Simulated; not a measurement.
Computed with an electronic-structure code (plane waves, PAW, 500 eV cutoff): r²SCAN, scalar-relativistic, collinear spin, Γ-centred 12×12×12 mesh, 0.05 eV Gaussian smearing; PAW files: the program's generated set soft_2.

A compound XB has these computed properties.

| Quantity | Value |
| --- | --- |
| Space group | Fm-3m (No. 225) |
| Conventional cell | a = 5.249 Å, b = 5.249 Å, c = 5.249 Å, α = 90.00°, β = 90.00°, γ = 90.00° |
| Volume | 18.08 Å³/atom |
| Band gap | zero (metallic) |
| Density of states at the Fermi level | 1.2 states/(eV·atom) |
| Magnetic state | non-magnetic |
| Site spin moments | none |
| Bader charges | X 1.59; B -1.59 e |
| f electrons (orthogonalised atomic orbitals) | X 1.28 |
| Formation energy from the elements (0 K, uncorrected) | -0.04 eV/atom |

Sites: X on 4b, B on 4a.

Which element is X?
A. At
B. Th
C. Ra
D. Pa

D. X is Pa, so the compound is PaB.

This is a trial structure made by placing the elements on a prototype's sites, so it needn't be the stable form.

For elements this heavy, spin–orbit coupling would shift levels and gaps; it isn't included here. The run wasn't fully tested for a lower electronic state.

Run times: 6 of the runs behind this (r2SCAN single point; inputs of 2 atoms) took 12 to 26 s of wall time each (median 14 s), on 2 threads (processor not recorded). The program was a development build.
